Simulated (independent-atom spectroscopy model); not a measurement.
## Microprobe k-ratios of K₂MgCl₄

Material: K₂MgCl₄, density 2.139 g/cm³ (from a DFT-relaxed cell). k-ratios are calculated against notional pure-element standards by Monte Carlo with 8000 tracks; absorption is included, secondary fluorescence is not, and H to Be give no line.

Input settings:

```yaml
task: "epma"
elements: ["K", "Mg", "Cl"]
counts: [2, 1, 4]
density: 2.139   # g/cm^3
beam_energy: 15.0   # keV
take_off_angle: 40   # deg
```

Beam 15 keV at normal incidence, take-off angle 40°.

```
 line  mass share (%)  k-ratio  k / mass fraction  escaping fraction  mean depth (nm)
 K Kα            32.0    0.275               0.86               0.83              760
Mg Kα            10.0   0.0792               0.80               0.64              860
Cl Kα            58.0    0.560               0.96               0.92              790
```

Run: 0.72 s of CPU time on 1 thread of Intel(R) Xeon(R) Processor @ 2.60GHz (shared host), peak memory 0.87 GiB. The time includes the standards where they had not yet been cached.
